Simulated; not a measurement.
## Sn₄As and its competing phases

Level of theory: DFT PBE, scalar-relativistic, plane waves, PAW. All cells share a 420 eV cutoff and Γ-centred k meshes spaced at most about 0.3 Å⁻¹ (about 0.25 or finer for metals, 2π included). No spin polarisation.

The zero of energy is the elements' standard structures at the same level; no fitted shifts are applied. The references include grey tin.

These are static total energies at zero pressure. In Sn4As3 R-3m an odd number of electrons in the primitive cell allows no gap without spin; a larger cell or a magnetic state could open one. The reference form of As is held partly by dispersion forces, which this level lacks.

The competitors are the elements and 4 reference phases of this chemical system (from databases or known types: Sn3As, Sn3As4, Sn4As3, SnAs), relaxed at the same level; other known phases may be missing.

The candidate was reached from: a relaxed cell, shaken at random and relaxed again.

```xyz
5
Lattice="-3.4949 3.4949 3.0869 3.4949 -3.4949 3.0869 3.4949 3.4949 -3.0869" Properties=species:S:1:pos:R:3 pbc="T T T"
Sn    1.5063   -1.5063    1.7208
Sn   -1.5063    1.5063    1.7208
Sn    1.5063    1.5063    1.7208
Sn    1.9886    1.9886   -1.3661
As    0.0000    0.0000    5.4631
```

The lowest competing mixture at this composition:

| phase | space group | source | share of atoms | ΔE_f (eV/atom) |
| --- | --- | --- | --- | --- |
| Sn | - | element | 0.5333 | 0.000 |
| Sn4As3 | R-3m (No. 166) | COD | 0.4667 | -0.074 |

Problem. What are the hull's energy here, the candidate's formation energy and its margin?

Solution. The hull lies at -0.035 eV/atom, the weighted sum of the last column. The candidate has 0.157 eV/atom, which is 192 meV/atom above it. The candidate matches no cell in the subsets of the Crystallography Open Database and the Materials Project at hand. It is metastable at best. Whether it is a true minimum wasn't tested by phonons.
